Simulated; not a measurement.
Consider the following.

GaSb:
```
CELL_PARAMETERS angstrom
      3.96465     0.00000     0.00000
     -1.98232     3.43348     0.00000
      0.00000     0.00000     6.99818
ATOMIC_POSITIONS crystal
  Ga 0.00000 0.00000 0.00000
  Ga 0.00000 0.00000 0.50000
  Sb 0.33333 0.66667 0.25000
  Sb 0.66667 0.33333 0.75000
```

This is the r²SCAN-relaxed structure.

### Question
All from the unnamed program at the r²SCAN level (PAW), unless another level is named. Estimate the electronic character.

### Answer
metallic (no gap).

### Question
What about the density of states at the Fermi level?

### Answer
0.52 states/eV per atom (mean over ±0.08 eV).

### Question
Give the formation energy from the elements (no fitted shifts).

### Answer
0.090 eV/atom.

### Question
Next, the gap with spin–orbit coupling?

### Answer
none (metallic).

Space group P6_3/mmc (NiAs type). The start of the workflow was typed in or built on a structure type; neither database checked (COD, Materials Project) lists it. It is not the phase usual at ambient conditions (space group No. 216). The cell was relaxed with r²SCAN under the symmetry of its start; its stability against distortions is not shown here. The references are the lowest solids computed at this level, not always the standard phases. Spin–orbit coupling is left out wherever it is not named.

Potentials: the later of the program's two PAW sets.
